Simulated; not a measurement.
Problem. Each is relaxed and computed with an electronic-structure code at the LDA level (PAW). Which is the only one with a gap?
(A) P2W, Cmc2_1 (P on 4a, P on 4a, W on 4a)
(B) MoP2, Cmc2_1 (Mo on 4a, P on 4a, P on 4a)
(C) BP, P6_222 (B on 3d, P on 3c)
(D) CdPS3, C2/m (Cd on 4g, P on 4i, S on 8j, S on 4i)

Solution. D, CdPS3, C2/m (Cd on 4g, P on 4i, S on 8j, S on 4i). CdPS3: gap 1.71 eV (indirect); P2W: metal; MoP2: metal; BP: metal. Typed or built starts, not in the databases checked: BP, P6_222 (B on 3d, P on 3c). Not the usual ambient phase: BP, P6_222 (B on 3d, P on 3c). Standing as an ambient phase not checked: CdPS3, C2/m (Cd on 4g, P on 4i, S on 8j, S on 4i); P2W, Cmc2_1 (P on 4a, P on 4a, W on 4a); MoP2, Cmc2_1 (Mo on 4a, P on 4a, P on 4a). Weakly bound layers computed without a dispersion correction, so the cell and soft constants are ill determined: CdPS3, C2/m (Cd on 4g, P on 4i, S on 8j, S on 4i). All cells were relaxed under the symmetry of their starts (and spin orders); stability against distortions was not tested throughout. Rows with no word on spin ran without spin polarisation. Spin–orbit coupling is left out wherever it is not named.

Potentials: the later of the program's two PAW sets.
